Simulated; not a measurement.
SiRu:
```
CELL_PARAMETERS angstrom
      2.89318     0.00000     0.00000
      0.00000     2.89318     0.00000
      0.00000     0.00000     2.89318
ATOMIC_POSITIONS crystal
  Si 0.50000 0.50000 0.50000
  Ru 0.00000 0.00000 0.00000
```

Relaxed with LDA. Special points in fractions of this cell's reciprocal vectors: Γ (0.000, 0.000, 0.000); X (0.000, 0.500, 0.000); M (0.500, 0.500, 0.000); R (0.500, 0.500, 0.500).

Q: List the band energies nearest the Fermi level at these points for LDA in a plane-wave PAW code.

A: In eV from the Fermi level; about four levels below and three above (degenerate sets whole), none deeper than 8.9 eV; points with the same levels are listed once.

```csv
k,below,above
Γ,-5.42 -5.42 -0.99 -0.99 -0.99,2.58 2.58 2.58
X,-4.41 -3.52 -3.52 -0.64,1.14 5.34 8.99 8.99
M,-4.38 -4.38 -2.65 -2.65,0.63 3.40 4.47
R,-7.38 -7.38 -7.38 -3.27,0.74 0.74 2.75 2.75 2.75
```

Space group Pm-3m (CsCl type). The workflow started from a Materials Project entry (that database holds measured and hypothetical structures alike); the Crystallography Open Database copy checked does not list it. Its standing as an ambient phase is unchecked. The cell was relaxed with LDA under the symmetry of its start; whether a distortion lowers the energy is not shown. No spin polarisation was allowed. Scalar-relativistic: spin–orbit coupling is off unless named, which matters more the heavier the elements.

Potentials: the earlier of the program's two PAW sets. The files were generated under PBE; for other functionals the program regenerates the frozen cores, and for LDA and PBEsol the local potential too.
